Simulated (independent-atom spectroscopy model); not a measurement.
**Li₂La₂Ge₃: electron backscattering and penetration**

Material: Li₂La₂Ge₃, density 5.609 g/cm³ (from a cell in the Crystallography Open Database). Simulated by single-scattering Monte Carlo in a thick homogeneous target (6000 tracks per energy, so values carry statistical noise): Dirac partial-wave elastic cross sections of free atoms and continuous slowing down by the Joy-Luo formula, without straggling or secondary electrons. Tracks are followed down to 3 % of the beam energy or 100 eV, whichever is larger.

Beam tilt 45° from the normal.

```
beam (keV)  backscatter coefficient  mean exit energy / beam energy  depth holding 99 % of tracks (nm)  median deposition depth (nm)  radius holding 90 % of exits (nm)
         2                     0.44                            0.71                                 50                            12                                 27
        15                     0.48                            0.76                               1000                           270                                590
        20                     0.48                            0.77                               1600                           450                                910
```

Run: 1.1 s of CPU time on 1 thread of Intel(R) Xeon(R) Processor @ 2.60GHz (shared host), peak memory 0.87 GiB.
